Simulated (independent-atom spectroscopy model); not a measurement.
Simulated for a thin foil from relativistic binary-encounter-Bethe cross sections with tabulated yields, Coster-Kronig feeding and branching; no absorption or detector response. Only a fixed set of main lines is modelled (Kα, Kβ; from Sc Lℓ, Lη, Lα, Lβ1-4,6,15, Lγ1-3; from Gd Mα and Mβ, which are rough), and Siegbahn partners within 80 eV are merged at their weighted mean. Lines under 0.5 % are left out. Conditions: 200 keV beam, spectrum up to 40 keV.

Q: Every element of the compound shows at least one peak. Which elements are present, and in what ratio?

```
energy (keV)  relative intensity
       1.037                 1.7
       1.068                0.64
       1.188                34.5
       1.219                14.6
       1.291                 1.9
       1.709               100.0
       1.766                31.3
       7.173                 2.5
       8.140                55.1
       8.428                0.62
       9.213                 4.4
       9.316                0.61
       9.343                23.2
       9.488                 5.5
       9.651                 9.7
       9.876                29.0
      10.895                 4.3
      10.980                 4.2
      11.251                 2.5
```

In this model the signal per atom, relative to the largest, is 0.575 for the peak at 1.188, 1.00 for the peak at 1.709.

A: Ta₅Ge₃. Assignments: 1.037 Ge Lℓ, 1.068 Ge Lη, 1.188 Ge Lα1,2, 1.219 Ge Lβ1, 1.291 Ge Lβ3,4, 1.709 Ta Mα1,2, 1.766 Ta Mβ, 7.173 Ta Lℓ, 8.140 Ta Lα1,2, 8.428 Ta Lη, 9.213 Ta Lβ4, 9.316 Ta Lβ6, 9.343 Ta Lβ1, 9.488 Ta Lβ3, 9.651 Ta Lβ2,15, 9.876 Ge Kα1,2, 10.895 Ta Lγ1, 10.980 Ge Kβ1,3, 11.251 Ta Lγ2,3. Intensity over signal per atom gives Ge 34.5/0.575 ≈ 60, Ta 100.0/1.00 ≈ 100, in the ratio 3 : 5.
